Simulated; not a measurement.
**Is this Sb₂As₂C stable against decomposition?**

These are results of DFT PBE, scalar-relativistic, plane waves, PAW, not measurements. All cells share a 420 eV cutoff and Γ-centred k meshes spaced at most about 0.3 Å⁻¹ (about 0.25 or finer for metals, 2π included). No spin polarisation.

The zero of energy is the elements' standard structures at the same level; no fitted shifts are applied.

Temperature and zero-point effects are left out. These runs have no spin–orbit coupling, which can matter for Sb. The reference forms of As and C are held partly by dispersion forces, which this level lacks.

The competitors are the elements and 1 reference phase of this chemical system (from databases or known types: SbAs), relaxed at the same level; other known phases may be missing.

The candidate was reached from: random cell.

```
CELL_PARAMETERS angstrom
4.56881 0.00000 0.00000
-2.28441 3.95671 0.00000
0.00000 0.00000 15.91316
ATOMIC_POSITIONS crystal
Sb 0.33333 0.66667 0.55179
Sb 0.66667 0.33333 0.05179
Sb 0.66667 0.33333 0.44821
Sb 0.33333 0.66667 0.94821
As 0.00000 0.00000 0.86072
As 0.00000 0.00000 0.36072
As 0.00000 0.00000 0.13928
As 0.00000 0.00000 0.63928
C 0.00000 0.00000 0.25000
C 0.00000 0.00000 0.75000
```

The lowest competing mixture at this composition:

```
phase    space group             source  share of atoms  ΔE_f (eV/atom)
    C              -            element          0.2000         -0.0002
 SbAs  R3m (No. 160)  Materials Project          0.8000          -0.010
```

The lowest database cell of C (-0.0002) lies slightly below the reference, hence the non-zero entry.

Problem. What are the hull's energy here, the candidate's formation energy and its margin?

Solution. The hull lies at -0.008 eV/atom, the weighted sum of the last column. The candidate has 0.714 eV/atom, which is 0.72 eV/atom above it. The candidate matches no cell in the subsets of the Crystallography Open Database and the Materials Project at hand. The margin is far too high for a likely synthesis.
